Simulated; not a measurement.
Below is a relaxed structure of Te8Mo3W. The cell was found from a structure generator's guess, not taken from experiment.

These are results of DFT PBE, scalar-relativistic, plane waves, PAW, not measurements. Cutoff 420 eV, Γ-centred mesh, Gaussian smearing, no spin polarisation.

```
CELL_PARAMETERS angstrom
3.55615 0.00000 0.00000
-1.77808 3.07972 0.00000
0.00000 0.00000 35.06092
ATOMIC_POSITIONS crystal
Te 0.33333 0.66667 0.94824
Te 0.33333 0.66667 0.19867
Te 0.33333 0.66667 0.44844
Te 0.33333 0.66667 0.69822
Te 0.33333 0.66667 0.80133
Te 0.33333 0.66667 0.05176
Te 0.33333 0.66667 0.30178
Te 0.33333 0.66667 0.55156
Mo 0.00000 0.00000 0.74978
Mo 0.00000 0.00000 0.25022
Mo 0.00000 0.00000 0.50000
W 0.00000 0.00000 0.00000
```

The zero of energy is the elements' standard structures at the same level; no fitted shifts are applied.

Question: Find its symmetry and describe it.

Answer: P-6m2 (No. 187). Conventional cell: a = 3.556 Å, c = 35.061 Å. Te on its first site is surrounded by 3 W at 2.74 Å; around Te on its second site lie 3 Mo at 2.74 Å; Mo on a site of symmetry 3m is surrounded by 6 Te at 2.74 Å; W is surrounded by 6 Te at 2.74 Å; 3 more sites not described.

Question: What is its formation energy per atom?

Answer: −0.215 eV/atom. A negative formation energy is needed for stability but isn't enough: competing phases decide.

Question: Is it a metal?

Answer: No, the gap on the 12×12×1 mesh is 0.88 eV.

The last run used a 12×12×1 mesh (in the run's order of axes) for its 12-atom cell and Gaussian smearing of 0.02 eV. No dispersion correction is applied, so the spacing and binding between layers, chains or molecules are poorly described. These runs have no spin–orbit coupling, which can matter for Te and W. Kohn–Sham gaps at this level usually fall short of measured ones. The missing spin–orbit coupling can work the other way here. The reference form of Te is held partly by dispersion forces, which this level lacks. Symmetry constrained the relaxation, so the result can be a saddle point.

Wall time of the runs with 12 atoms in the input, where recorded: PBE single point, 29 s; PBE cell relaxation (2 runs), 3.2 to 7.9 min each. They ran on 4 threads of Intel Xeon at 2.5 GHz (Skylake/Cascade Lake). Launch command: `dft run input.yaml --threads 4 --pin off --max-ram 8192MiB --backend cpu --events-out ev --progress --plain --runs-dir out`. Each time covers all that its run computed. The hosts were shared, so the times are rough. The program was a development build.
